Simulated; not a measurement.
**What DFT gives for HfGa3**

```
Hf Ga
1.0
     0.00000    3.84234    0.00000
     3.84234    0.00000    0.00000
     1.92117    1.92117   -4.44787
Hf Ga
1 3
Cartesian
  0.0000 0.0000 0.0000
  1.9212 1.9212 0.0000
  3.8423 1.9212 -2.2239
  1.9212 3.8423 -2.2239
```

Single point with r2SCAN, spin-orbit coupling. Cutoff 500 eV, PAW datasets, 7×7×7 Γ-centred k mesh, fermi-dirac filling (width 0.1 eV).

The state carries no moments; the state need not be the lowest.

(1) Are the atoms at rest?

(2) Metal or insulator?

(3) Is it stable against the elements?

(4) Is the cell too large or too small?

Origin: a known structure type with other elements, at an estimated volume, so it need not be a known compound. Caveats: started without moments under time reversal, so no moment could form.

Results:

(1) The forces vanish by the symmetry of the sites.

(2) It is a metal, with about 0.88 states/eV a cell as the mean within 0.25 eV of the Fermi level, mostly Hf d (55 %) and Ga p (38 %).

(3) -0.41 eV an atom against the elements' usual phases (free molecules for gases, crystals otherwise, with no correction for O₂ or N₂), so it is bound against them; other compounds may still compete. Relaxing would lower it.

(4) The pressure is 2.5 GPa (compression positive), so with the atoms held at these fractions the cell would first expand. The principal stresses 1.9, 1.9, 3.7 GPa differ, so its shape would change too.

Time and hardware: the run behind this (4 atoms in its input) took 2.4 min (wall time) on 2 threads (processor not recorded). The program was a development build.
